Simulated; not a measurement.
# Pressure against volume in ZrGe

The cell was found from a proposed guess, not taken from experiment.

Level of theory: DFT PBE, scalar-relativistic, plane waves, PAW. Plane waves to 420 eV, a 6×8×6 mesh through Γ for the 8-atom cell and 0.10 eV Gaussian smearing; no spin polarisation.

```cif
data_structure
_symmetry_space_group_name_H-M 'Pnma'
_symmetry_Int_Tables_number 62
_cell_length_a 7.1093
_cell_length_b 3.9369
_cell_length_c 5.4287
_cell_angle_alpha 90.000
_cell_angle_beta 90.000
_cell_angle_gamma 90.000
_cell_volume 151.94
loop_
_atom_site_label
_atom_site_type_symbol
_atom_site_symmetry_multiplicity
_atom_site_Wyckoff_symbol
_atom_site_fract_x
_atom_site_fract_y
_atom_site_fract_z
_atom_site_occupancy
Zr1 Zr 4 c 0.67682 0.25000 0.36810 1
Ge1 Ge 4 c 0.95202 0.75000 0.34620 1
```

The cell was set to several volumes, with shape and atoms relaxed at each where symmetry leaves them free. Pressure is positive in compression, and energies count from the lowest row. No row has a gap on its mesh.

```tsv
row	V (Å³/atom)	P (GPa)	ΔE (meV/atom)
1	16.714	20.99	133.0
2	17.283	?	?
3	17.853	8.78	29.5
4	18.423	4.04	6.9
5	18.993	0.01	0.0
6	19.562	-3.40	6.3
7	20.132	-6.27	23.7
8	20.892	-9.41	61.3
```

Problem. Find B = −V·ΔP/ΔV from rows 4 and 6 and from rows 1 and 3, and from the two its slope B′ and its value B0 at zero pressure.

Solution. Rows 4 and 6 give −(18.423 + 19.562)/2 × (-3.40 − (4.04))/(19.562 − 18.423) = 124.1 GPa at a mean pressure of 0.32 GPa. Rows 1 and 3 give −(16.714 + 17.853)/2 × (8.78 − (20.99))/(17.853 − 16.714) = 185.3 GPa at a mean pressure of 14.88 GPa. So B′ = (185.3 − 124.1)/(14.88 − (0.32)) = 4.20 and B0 = 124.1 − 4.20 × (0.32) = 122.8 GPa. A third-order Birch–Murnaghan fit to all the energies gives B0 = 123.2 GPa and B′ = 4.5.

Problem. Estimate the pressure and energy of row 2.

Solution. From row 5, V0 = 18.993 × (1 + (0.01)/122.8) = 18.995 Å³/atom. Murnaghan's form P = (B0/B′)·[(V0/V)^B′ − 1] gives (122.8/4.20) × [(18.995/17.283)^4.20 − 1] = 14.24 GPa; the computed pressure is 14.39 GPa, so the estimate is off by -0.15 GPa. The work of compression from row 3, with the mean of the two pressures, gives ΔE = 29.5 + (14.24 + 8.78)/2 × (17.853 − 17.283)/160.2 × 1000 = 70.5 meV/atom (1 eV/Å³ = 160.2 GPa); the computed value is 70.4 meV/atom.

The zero gap may come from the functional, which often closes small gaps, or the cell may be a true semimetal. All volumes keep the k mesh of the relaxed cell. A later test with randomly moved atoms came back to the same energy, though modes that don't fit the test's cell weren't probed.

Wall time of the runs with 8 atoms in the input, where recorded: PBE cell relaxation (2 runs), 49 s to 4 min each; PBE fixed-volume relaxation (7 runs), 2.3 to 3.9 min each. They ran on one thread of AMD EPYC 7R43 (Zen 3). Launch command: `dft run input.yaml --threads 1 --pin off --max-ram 2560MiB --backend cpu --events-out ev --progress --plain --runs-dir out`. Each time covers all that its run computed. The hosts were shared, and the program was a development build.
